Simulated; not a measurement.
Starting cell, TiPbO₃ (tetragonal-perovskite type, space group P4mm):

```
CELL_PARAMETERS angstrom
      3.83878     0.00000     0.00000
      0.00000     3.83878     0.00000
      0.00000     0.00000     4.78233
ATOMIC_POSITIONS crystal
  Ti 0.50000 0.50000 0.48112
  Pb 0.00000 0.00000 0.04010
  O  0.50000 0.50000 0.84495
  O  0.50000 0.00000 0.36991
  O  0.00000 0.50000 0.36991
```

In this cell atom 4 (O, nearest neighbour Ti at 1.992 Å; its periodic images, 3.8 Å or more away, move with it) is moved by s along Cartesian x, unit vector (1.000, 0.000, 0.000); all other atoms and the cell stay fixed.

Level of theory: PBE (plane waves to 420 eV, PAW, scalar-relativistic). k mesh 7×7×6 (Γ-centred), Fermi-Dirac smearing 0.05 eV. Energies are smeared free energies. Spin-orbit coupling is left out, though Pb is heavy. TiPbO3 is run without spin polarisation. TiPbO3 was relaxed with its symmetry unable to fall. ΔE is measured from the undisplaced structure.

```json
[
 {"s (Å)": "-0.600", "ΔE (meV/cell)": "1269"},
 {"s (Å)": "-0.480", "ΔE (meV/cell)": "withheld"},
 {"s (Å)": "-0.360", "ΔE (meV/cell)": "416"},
 {"s (Å)": "-0.240", "ΔE (meV/cell)": "179"},
 {"s (Å)": "-0.120", "ΔE (meV/cell)": "44"},
 {"s (Å)": "0.000", "ΔE (meV/cell)": "0"},
 {"s (Å)": "0.120", "ΔE (meV/cell)": "44"},
 {"s (Å)": "0.240", "ΔE (meV/cell)": "179"},
 {"s (Å)": "0.360", "ΔE (meV/cell)": "416"},
 {"s (Å)": "0.480", "ΔE (meV/cell)": "withheld"},
 {"s (Å)": "0.600", "ΔE (meV/cell)": "1269"}
]
```

Task: Fit an even polynomial form (powers 2, 4) to the given rows and predict ΔE at s = -0.480.

Result: Least squares on the 9 given rows: ΔE = (3032)·s² + (1371)·s⁴, in meV/cell with s in Å; root-mean-square residual 0.1 meV/cell. At -0.480 the fit gives 771 meV/cell; the calculation gives 773 meV/cell, so the interpolation is off by -2 (-0.3 %). The quadratic term alone would give 699 meV/cell.

(A displaced cell: forces are minus the slopes of the energy, force constants its curvatures, and phonons follow from these.)
